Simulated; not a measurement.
Monolayer Nb2NS2 (M2XT2 MXene (fcc sites)-type, P-3m1 in the vacuum cell, 5 atoms) under equal strain ε along x and y, atoms relaxed, DFT-PBE with PAW potentials. Strained cells keep size and symmetry, so buckling is not allowed; words on stability below refer to the unstrained layer.

| ε (%) | tension xx (N/m) |
|---|---|
| -4 | -11.11 |
| -2 | -5.28 |
| 0 | 0.00 |
| 2 | ? |
| 4 | 8.45 |

**Question.** Fit the shown tensions and predict the withheld one.

**Answer.** A parabola gives σ = -0.03 + 244.7ε + (-818)ε² N/m, whose slope estimates C11 + C12. At ε = 0.02 that is 4.54 N/m. The run itself gave 4.35 N/m.

The layer was typed in or built on a layer type; whether it exists free-standing was not checked. The PBE relaxation kept the symmetry of its start; its stability against distortions is not shown here. The workflow began spin-polarised and lost its moments.

Potentials: the later of the program's two PAW sets.
